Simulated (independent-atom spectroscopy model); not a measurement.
**X-ray reflectivity of VO₂ / Co / SiC**

Model calculation of the specular X-ray reflectivity by Parratt recursion with Névot-Croce roughness and Henke factors; no beam divergence or background; θ is the grazing angle of incidence, not 2θ. Photon energy 6930.3 eV; layers from the top.

```tsv
layer	density (g/cm³)	thickness (nm)	roughness of its top (nm)
VO₂	4.29	19.3	0.79
Co	8.22	9.05	0.28
SiC	3.21	substrate	0.9
```

| θ (°) | log₁₀ R |
| --- | --- |
| 0.09 | -0.02 |
| 0.13 | -0.03 |
| 0.17 | -0.04 |
| 0.21 | -0.05 |
| 0.25 | -0.07 |
| 0.29 | -0.11 |
| 0.33 | -0.19 |
| 0.37 | -0.66 |
| 0.41 | -0.72 |
| 0.45 | -0.51 |
| 0.49 | -0.95 |
| 0.53 | -1.58 |
| 0.57 | -1.26 |
| 0.61 | -1.42 |
| 0.65 | -2.11 |
| 0.69 | -3.05 |
| 0.73 | -2.66 |
| 0.77 | -3.38 |
| 0.81 | -2.96 |
| 0.85 | -2.34 |
| 0.89 | -2.28 |
| 0.93 | -2.59 |
| 0.97 | -3.33 |
| 1.01 | -3.12 |
| 1.05 | -2.81 |
| 1.09 | -2.88 |
| 1.13 | -3.27 |
| 1.17 | -3.96 |
| 1.21 | -4.48 |
| 1.25 | -5.05 |
| 1.29 | -4.39 |
| 1.33 | -3.69 |
| 1.37 | -3.46 |
| 1.41 | -3.53 |
| 1.45 | -3.86 |
| 1.49 | -4.31 |
| 1.53 | -4.09 |
| 1.57 | -3.87 |
| 1.61 | -3.90 |
| 1.65 | -4.13 |
| 1.69 | -4.56 |
| 1.73 | -5.18 |
| 1.77 | -5.25 |
| 1.81 | -4.77 |
| 1.85 | -4.49 |
| 1.89 | -4.40 |
| 1.93 | -4.47 |
| 1.97 | -4.69 |
| 2.01 | -4.89 |
| 2.05 | -4.83 |

The reflectivity stays below one half from 0.37° on. Away from its ends the grid shows 9 minima deeper than 0.02 in log₁₀ R, and log₁₀ R is -4.8 at 2.05°.
